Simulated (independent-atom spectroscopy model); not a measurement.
Simulated ion backscattering from a thin film (Rutherford cross sections with L'Ecuyer screening, mean atomic weights, no energy loss or resonances); ideal resolution, and atoms about as light as the ion give no peak. Conditions: 2.3 MeV ⁴He ions, scattering angle 160°.

Question: Which composition gives this spectrum?

```tsv
energy (keV)	relative intensity
1288	16.5
1801	12.1
2060	100.0
```

In this model the signal per atom, relative to the largest, is 0.0470 for the peak at 1288, 0.242 for the peak at 1801, 1.00 for the peak at 2060.

A. Pr₂Al₇Cu
B. PrAl₈Cu₄
C. PrAl₃Cu
D. PrAlCu₄

Answer: A. Assignments: 1288 Al, 1801 Cu, 2060 Pr. Intensity over signal per atom gives Al 16.5/0.0470 ≈ 350, Cu 12.1/0.242 ≈ 50, Pr 100.0/1.00 ≈ 100, in the ratio 7 : 1 : 2.
